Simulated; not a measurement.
TePd, first-principles data

TePd:
```cif
data_Pd4Te4
_chemical_formula_sum 'Te4 Pd4'
_space_group_name_H-M_alt 'Cmcm'
_space_group_IT_number 63
_space_group_name_Hall '-C 2c 2'
_cell_length_a 3.85580
_cell_length_b 10.61829
_cell_length_c 4.09525
_cell_angle_alpha 90.000
_cell_angle_beta 90.000
_cell_angle_gamma 90.000
loop_
_atom_site_label
_atom_site_type_symbol
_atom_site_symmetry_multiplicity
_atom_site_Wyckoff_symbol
_atom_site_fract_x
_atom_site_fract_y
_atom_site_fract_z
_atom_site_occupancy
Te1 Te 4 c 0.00000 0.35915 0.25000 1
Pd1 Pd 4 c 0.00000 0.09957 0.25000 1
```
(The calculation used a cell of 4 atoms; values per cell refer to that cell.)

Space group Cmcm (No. 63); conventional cell a = 3.8558 Å, b = 10.6183 Å, c = 4.0952 Å, α = 90.00°, β = 90.00°, γ = 90.00°.

Method: PBE (plane waves, PAW). The cell and atoms are relaxed at this level. Other levels are named where they apply.

### Cell and energy

```json
{
  "volume_per_atom": "20.96 Å³",
  "density": "9.27 g/cm³",
  "Formation energy from the elements (no fitted shifts)": "-0.25 eV/atom"
}
```

### Electronic structure

```json
{
 "electronic_character": "metallic (no gap)",
 "Density of states at the Fermi level": "0.56 states/eV per atom (mean over ±0.08 eV)"
}
```

The start of the workflow was typed in or built on a structure type; neither database checked (COD, Materials Project) lists it. COD files the formula under space group No. 194, so this cell is another polymorph or a model. Whether it is the stable phase at ambient conditions was not checked. The cell was relaxed with PBE under the symmetry of its start; its stability against distortions is not shown here. The run is not spin-polarised. The references are the lowest solids computed at this level, not always the standard phases. Scalar-relativistic: spin–orbit coupling is off unless named, which matters more the heavier the elements.

Potentials: the earlier of the program's two PAW sets.
